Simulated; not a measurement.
WO3:
```cif
data_O3W
_chemical_formula_sum 'W1 O3'
_space_group_name_H-M_alt 'Pm-3m'
_space_group_IT_number 221
_space_group_name_Hall '-P 4 2 3'
_cell_length_a 3.82616
_cell_length_b 3.82616
_cell_length_c 3.82616
_cell_angle_alpha 90.000
_cell_angle_beta 90.000
_cell_angle_gamma 90.000
loop_
_atom_site_label
_atom_site_type_symbol
_atom_site_symmetry_multiplicity
_atom_site_Wyckoff_symbol
_atom_site_fract_x
_atom_site_fract_y
_atom_site_fract_z
_atom_site_occupancy
W1 W 1 a 0.00000 0.00000 0.00000 1
O1 O 3 d 0.00000 0.00000 0.50000 1
```

Relaxed with PBE.

Problem. Decompose the optical modes at the zone centre into irreducible representations, and say which are infrared and Raman allowed.

Solution. Point group m-3m: Γ_opt = 2T1u + T2u. Infrared: T1u. Raman: none.

Problem. Assign frequencies (DFPT, plane-wave PAW PBE; without the LO–TO term).

Solution. T1u 304i, T2u 230, T1u 552 cm⁻¹.

A made-up cell: these elements were put on the sites of a structure type; the Crystallography Open Database copy checked does not list it. COD files the formula under space group No. 2, 14, 62, 129, 130, 191, so this cell is another polymorph or a model. Its standing as an ambient phase is unchecked. The cell was relaxed with PBE under the symmetry of its start. At this level the phase is dynamically unstable (imaginary phonons). The run is not spin-polarised. No Hubbard U is applied. Scalar-relativistic: spin–orbit coupling is off unless named, which matters more the heavier the elements.

Potentials: the later of the program's two PAW sets.
